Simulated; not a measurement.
Input:

Input:
```yaml
crystal:
  lattice:
    - [4.7501071329, 0.0, 0.0]
    - [0.0, 4.7501071329, 0.0]
    - [0.0, 0.0, 4.7501071329]
  atoms:
    - { symbol: Pr, position: [0.0, 0.0, 0.0] }
    - { symbol: Sn, position: [0.5, 0.0, 0.5] }
    - { symbol: Sn, position: [0.0, 0.5, 0.5] }
    - { symbol: Sn, position: [0.5, 0.5, 0.0] }
kpoints:
  mp_grid: { grid: [9, 9, 9] }
hamiltonian:
  xc: r2scan
  pseudopotentials: { kind: paw }
magnetization: { spin_polarized: true }
scf:
  occupations: { method: gaussian, width: 0.1 }
relax:
  f_tol: 0.01
  max_steps: 60
  cell: { stress_tol: 0.008 }
output: { eigenvalues: true, populations: true }
```

Output (shortened):

```
Pr: projections on atomic orbitals take those of the free atom [Kr 4d10] 4f3 5s2 5p6 5d0 6s2, of charge +0.00 (hamiltonian.pseudopotentials.projection_atoms) …
Pseudopotential: Pr, paw, valence charge 13
Pseudopotential: Sn, paw, valence charge 14
Functional definition: r2SCAN
Crystal: 4 atoms, lattice volume = 107.179 Å³
Basis set: ecut = 500 eV, 2777 PW (Γ), exchange–correlation on 144×144×144 points (64 copies of the dense FFT grid, shifted against one another)
Bands: 37, of which v1, the nominal top of the filled ones, is band 28 counted from 1 (27 counted from 0)
Symmetry: 48 space group operations
Space group: Pm-3m (ITA 221), of the structure as read, at distance tolerance 4.8e-5 Å
k-points: 35 of 729
Mixer restart at iter 1: flushing history
spin=Collinear: Kerker preconditioning applied to the charge; magnetization (m = ρ↑ − ρ↓) channel mixes plain (no charge-response kernel on spin).
Mixer restart at iter 13: flushing history
Mixer restart at iter 14: flushing history
Mixer restart at iter 15: flushing history
SCF 1 converged in 23 iterations: F = -25066.880859 eV  dr2 = 4.97e-9
relax step   1: F+E_penalty+E_count = -25066.88085864 eV  Δ(F+E_penalty+E_count) = +0.000e0 eV  max|allowed force component| = 0.0 eV/Å  Δτ_max = 0.0000 Å  P = -0.087 GPa  Ω = 107.179 Å³  (23 SCF iters, dr2 threshold 1.00e-7 eV, accepted)
Crystal: 4 atoms, lattice volume = 106.941 Å³
Basis set: ecut = 500 eV, 2721 PW (Γ), exchange–correlation on 144×144×144 points (64 copies of the dense FFT grid, shifted against one another)
Starting moments: …; this step starts from the density that it was given
spin=Collinear: Kerker preconditioning applied to the charge; magnetization (m = ρ↑ − ρ↓) channel mixes plain (no charge-response kernel on spin).
SCF 2 converged in 13 iterations: F = -25066.880907 eV  dr2 = 7.60e-9
relax step   2: F+E_penalty+E_count = -25066.88090708 eV  Δ(F+E_penalty+E_count) = -4.844e-5 eV  max|allowed force component| = 0.0 eV/Å  Δτ_max = 0.0000 Å  P = +0.035 GPa  Ω = 106.941 Å³  energy of the carried Pulay correction = +9.636e-6 eV  (13 SCF iters, …
Crystal: 4 atoms, lattice volume = 107.010 Å³
spin=Collinear: Kerker preconditioning applied to the charge; magnetization (m = ρ↑ − ρ↓) channel mixes plain (no charge-response kernel on spin).
SCF 3 converged in 12 iterations: F = -25066.880912 eV  dr2 = 2.25e-9
relax step   3: F+E_penalty+E_count = -25066.88091181 eV  Δ(F+E_penalty+E_count) = -4.733e-6 eV  max|allowed force component| = 0.0 eV/Å  Δτ_max = 0.0000 Å  P =  0.000 GPa  Ω = 107.010 Å³  energy of the carried Pulay correction = +6.854e-6 eV  (12 SCF iters, …
Crystal: 4 atoms, lattice volume = 107.010 Å³
spin=Collinear: Kerker preconditioning applied to the charge; magnetization (m = ρ↑ − ρ↓) channel mixes plain (no charge-response kernel on spin).
SCF 4 converged in 11 iterations: F = -25066.880905 eV  dr2 = 8.71e-14
relax step   4: F+E_penalty+E_count = -25066.88090490 eV  Δ(F+E_penalty+E_count) = +6.912e-6 eV  max|allowed force component| = 0.0 eV/Å  Δτ_max = 0.0000 Å  P =  0.000 GPa  Ω = 107.010 Å³  stress off target by 3.17e-4 GPa  SCF on the basis re-selected at this …
the relaxation's final electronic state is not compared with the one that a single-point calculation of its input finds at the relaxed geometry …
SCF converged after 11 iterations
Stability not checked (another_mixer)
Magnetization: 2.4282 μB (28.7141 up, 26.2859 down)
Absolute magnetization: 2.5138 μB (∫|ρ↑−ρ↓|, with the PAW one-centre terms)
Spin contamination: 0.1248 ħ² per cell (⟨S²⟩ above its minimum at these occupations)
Per-site moments (μB) at R_I (Å): [(2.3321217611692555, 1.3847876152933478), (0.0042196210700872205, 1.3847876152933478), (0.004219621070086985, 1.3847876152933478), (0.004219621070086446, 1.3847876152933478)]
Free energy (F): -25066.880905 eV
Harris-Foulkes:  -25066.880905 eV  (|F-HF|=3.64e-12)
Internal energy: -25066.862077 eV  (E = F + TS)
E sigma→0 (E₀):  -25066.871491 eV
Entropy (-TS):   -0.018828 eV (-4.707 meV/atom)
Fermi energy:    12.397170 eV
--- Per-component energies (eV) ---
  E_band       = -230.930498
  E_kinetic    = 897.648493
  E_local      = -2926.238596  (includes V_loc(G=0)·N_el)
  E_nonlocal   = -25.399439
  E_hartree    = 1732.421206
  E_xc         = -1339.770539
  E_vxc        = -585.590626  (∫ρ·V_xc dr)
  E_paw        = -18147.044878  (= ΣΔE_a)
  E_vpaw       = -1090.188438  (= ΣTr[D̂ρ^β])
  E_aug_tail   = -0.000001  (compensation charges beyond the density's cutoff)
  E_vtau       = 33.995690  (kinetic-family band-sum trace: ∫τ·v_τ [+ j·A + Jᵃ·Aᵃ] dr)
  E_ewald      = -5260.790595
  E_core_change = 2.312272  (= ΣΔE_core)
  E_smearing   = -0.018828  (= −TS)
  E_closure    = 0.000000  (closes the sum)
  Σ components = -25066.880905   (vs F -25066.880905, Δ=0.00e0)
--- Forces (eV/Å), atoms counted from 1 ---
  atom   1  Pr     0.00000000     0.00000000     0.00000000
  atom   2  Sn     0.00000000     0.00000000     0.00000000
  atom   3  Sn     0.00000000     0.00000000     0.00000000
  atom   4  Sn     0.00000000     0.00000000     0.00000000
  max |Σ_I F_I| component: 0.0 eV/Å
--- Stress (GPa, compression-positive) ---
       -0.000317       0.000000       0.000000
        0.000000      -0.000317       0.000000
        0.000000       0.000000      -0.000317
  P = ⅓ Tr σ = -0.0003 GPa (-0.003 kbar)
--- Band table (eV; the first three rows and the last of 70) ---
  k-point 0 ↑: bands = ["-24.5570", "-9.8954", "-9.8954", "-9.8954", "-9.8949", "-9.7681", "-9.7681", "-9.7360", "-9.7360", "-9.7311", "-9.7311", "-9.7311", "-9.6337", "-9.6337", "-9.6337", "-9.6104", "-6.2717", "-6.2717", "-6.2717", "1.3985", "6.9404", …
  k-point 1 ↑: bands = ["-24.5566", "-9.8944", "-9.8915", "-9.8885", "-9.8885", "-9.7684", "-9.7640", "-9.7394", "-9.7356", "-9.7330", "-9.7330", "-9.7322", "-9.6418", "-9.6418", "-9.6337", "-9.6141", "-6.2841", "-6.2660", "-6.2660", "1.5021", "6.5305", …
  k-point 2 ↑: bands = ["-24.5557", "-9.8916", "-9.8821", "-9.8684", "-9.8684", "-9.7705", "-9.7533", "-9.7478", "-9.7379", "-9.7379", "-9.7349", "-9.7339", "-9.6646", "-9.6646", "-9.6337", "-9.6248", "-6.3153", "-6.2518", "-6.2518", "1.8044", "5.6799", …
  k-point 34 ↓: bands = ["-23.3617", "-9.8448", "-9.8396", "-9.8396", "-9.8047", "-9.8047", "-9.7995", "-9.7949", "-9.7537", "-9.7482", "-9.7482", "-9.7060", "-9.7060", "-9.6352", "-9.6352", "-9.6299", "-5.4885", "-5.4885", "-5.4874", "4.6934", "4.9598", …
--- Relaxed structure (3 steps of the walk, 3 accepted, 1 SCFs on fresh bases) ---
  F+E_penalty+E_count = -25066.88090490 eV   max|allowed force component| = 0.0 eV/Å   (the final SCF, on the basis selected at the relaxed cell)
  cell:  # Å, volume = 107.0096 Å³
    - [4.747601034070662, 0.0, 0.0]
    - [0.0, 4.747601034070662, 0.0]
    - [0.0, 0.0, 4.747601034070662]
  atoms:
    - { symbol: Pr, position: [0.0, 0.0, 0.0] }
    - { symbol: Sn, position: [0.5, 0.0, 0.5] }
    - { symbol: Sn, position: [0.0, 0.5, 0.5] }
    - { symbol: Sn, position: [0.5, 0.5, 0.0] }
--- Löwdin populations: 4 sites ---
  site symbol       q [e]    m [muB]
     0     Pr     13.4115     2.4880
     1     Sn     13.8280    -0.0212
     2     Sn     13.8280    -0.0212
     3     Sn     13.8280    -0.0212
  spilling = 0.001899 (of n_electrons = 55.000000)
```

Cost: around 3 core-minutes (rough) on shared cores.

The workflow started from a Materials Project entry (that database holds measured and hypothetical structures alike); the Crystallography Open Database files this formula in space group No. 221, but the cells were not matched. Its standing as an ambient phase is unchecked. Symmetry was held in the r²SCAN relaxation; its stability against distortions is not shown here. The run started spin-polarised, from site moments left out of the input above, and ended ferromagnetic, the only order run, not a proven ground state. The cell computed holds one magnetic atom, so no antiferromagnetic order was within reach. Caveat: open 4f shells can settle in a state that is not the lowest. No Hubbard U is applied. Scalar-relativistic: spin–orbit coupling is off unless named, which matters more the heavier the elements.

Potentials: the later of the program's two PAW sets.

The program is a plane-wave DFT code.
